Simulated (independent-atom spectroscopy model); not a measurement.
Simulated for a thin specimen: atoms × partial cross section (first Born approximation, Dirac-Hartree-Slater continuum), single scattering, no white lines or giant resonances. Listed are K, p, d and f edges from 35 to 3200 eV; where a pair is split by more than 0.35 of the window only the lower edge is given, and overlap of windows is ignored. Conditions: 100 keV beam, collection semi-angle 10 mrad, window 50 eV.

Question: Which composition gives this spectrum?

| edge (eV) | relative intensity |
| --- | --- |
| 53 | 100.0 |
| 226 | 5.6 |
| 401 | 1.3 |
| 707 | 4.7 |
| 1735 | 0.12 |
| 2194 | 0.025 |

In this model the signal per atom, relative to the largest, is 1.00 for the peak at 53, 0.113 for the peak at 226.

A. TaFe
B. Ta₆Fe₇
C. Ta₇Fe₆
D. TaFe₂

Answer: D. Assignments: 53 Fe M2,3, 226 Ta N4,5, 401 Ta N3, 707 Fe L2,3, 1735 Ta M5, 2194 Ta M3. Intensity over signal per atom gives Fe 100.0/1.00 ≈ 100, Ta 5.6/0.113 ≈ 50, in the ratio 2 : 1.
